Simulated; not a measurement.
BeS (wurtzite), relaxed and computed with several functionals (plane waves, PAW).

| functional | a (Å) | c (Å) | V (Å³/atom) | gap (eV) | ΔH_f (eV/atom) | B₀ by P(V) fit (GPa) | electron conductivity mass (mₑ) |
|---|---|---|---|---|---|---|---|
| r²SCAN | 3.434 | 5.661 | 14.45 | 4.09 | -1.22 | 97.1 | 0.41 |
| PBE | 3.439 | 5.667 | 14.51 | 3.71 | -1.07 | 92.6 | 0.43 |
| PBEsol | 3.412 | 5.624 | 14.17 | 3.44 | -1.10 | 96.8 | 0.41 |

Typed or built starts, not in the databases checked: BeS, wurtzite. All cells were relaxed under the symmetry of their starts (and spin orders); stability against distortions was not tested throughout.

Potentials: the earlier of the program's two PAW sets. The files were generated under PBE; for other functionals the program regenerates the frozen cores, and for LDA and PBEsol the local potential too.

The program is a plane-wave DFT code.

Formation energies count from the lowest solids of the elements computed at the same level, not from gases.
